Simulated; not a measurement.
A short materials screen. A metal film that reacts with Si consumes substrate; on a shallow junction the depth consumed per thickness of contact matters as much as the driving force.

The yardstick is CoSi2. 10 nm of metal is deposited and fully reacted. All products have no gap at this level.

Methods, by column: volume per atom: PBEsol, relaxed cell; metal volume, Si volume: PBEsol, the element in its room-temperature structure; ΔH_f: PBEsol, 0 K, against the elements in the same set-up, no fitted corrections.

Started from generated or typed cells, with no claim that the phase is known: CoSi (P-6m2, hP2). Runs started from generated or typed cells of the structure named: CoSi2; HfSi2. Whether these are the forms stable at ambient conditions was not checked: Ta5Si3 (I4/mcm, tI32). No claim is made that these are known or stable phases: BaSi2 (P-3m1, hP3). Run without spin polarisation: CoSi2, CoSi (P-6m2, hP2). Spin–orbit coupling is left out unless named. No other phase of the formula is at hand at the same level beside Ta5Si3 (I4/mcm, tI32). ΔH_f counts from the lowest computed solid of each element: Ba (Im-3m), Co (P6_3/mmc, ferromagnetic), Hf (P6_3/mmc), Si (Fd-3m), Ta (Im-3m).

```
crystal                   Si atoms per metal atom  V (Å³/atom)  V of the metal (Å³/atom)  V of Si (Å³/atom)  ΔH_f (eV/atom)
------------------------  -----------------------  -----------  ------------------------  -----------------  --------------
CoSi2 (Fm-3m), reference                    2.000        12.49                     10.37              20.05          −0.580
HfSi2 (Cmcm)                                2.000        15.87                     21.61              20.05          −0.664
BaSi2 (P-3m1, hP3)                          2.000        24.45                     57.99              20.05          −0.435
Ta5Si3 (I4/mcm, tI32)                       0.600        15.61                     17.67              20.05          −0.672
CoSi (P-6m2, hP2)                           1.000        10.95                     10.37              20.05          −0.479
```

Working rules: Si consumed = metal thickness × y × V(Si)/V(metal); product = metal thickness × (1 + y) × V/V(metal); ratio = consumed/product; volume change = product/(metal + consumed) − 1.

Task: Compute Si consumed, product thickness, Si consumed per nm of product and volume change for HfSi2, showing the steps.

Result: 
- Si consumed: 10 × 2.000 × 20.05/21.61 = 18.56 nm
- product thickness: 10 × (1 + 2.000) × 15.87/21.61 = 22.03 nm
- Si consumed per nm of product: 18.56/22.03 = 0.84
- volume change: 100 × (22.03/(10 + 18.56) − 1) = −23 %

Task: Rank all rows by Si consumed per nm of product, lowest first.

Result: The same steps for every row:

```tsv
crystal	Si consumed (nm)	product thickness (nm)	consumed per nm of product	volume change (%)
CoSi2 (Fm-3m), reference	38.67	36.13	1.07	−26
HfSi2 (Cmcm)	18.56	22.03	0.84	−23
BaSi2 (P-3m1, hP3)	6.91	12.65	0.55	−25
Ta5Si3 (I4/mcm, tI32)	6.81	14.13	0.48	−16
CoSi (P-6m2, hP2)	19.33	21.12	0.92	−28
```

By Si consumed per nm of product (lowest first): Ta5Si3 (I4/mcm, tI32) (0.48 ± 0.015), BaSi2 (P-3m1, hP3) (0.55 ± 0.017), HfSi2 (0.84 ± 0.027), CoSi (P-6m2, hP2) (0.92 ± 0.029), CoSi2 (1.07 ± 0.034). The ± follows from allowances picked for this note (volume per atom 1 %, metal volume 1 %, 3 % for the model), carried to first order and added in quadrature; ≈ joins neighbours closer than their two ± added in quadrature. 4 of the 4 others clearly beat the reference on this figure.

Which phase forms first is kinetic; barrier heights, resistivities and agglomeration are not treated. Phases over 50 meV/atom above the lowest one at hand were not drawn (by r²SCAN where it compared them, else by the largest value; a layered or molecular lowest phase counts only with a dispersion term); other phases could lie lower still. Each row is the phase named, which need not be the stable one under ambient conditions. Rows were sampled with a lean to familiar crystals, related or not, whatever their agreement with measurement; tables with many equal figures were not kept. Limits of the draw: ΔH_f under −0.03 eV/atom; for ΔH_f, runs without a dispersion term, no Mn, and elements whose lowest cell is their usual one. As a rule kept out of such tables: 4f compounds, open-shell compounds run without a Hubbard term, cells found unstable in the tests at hand, cells close to a higher symmetry, and runs set to a pressure or over 12 % in volume from the crystal's fullest run.
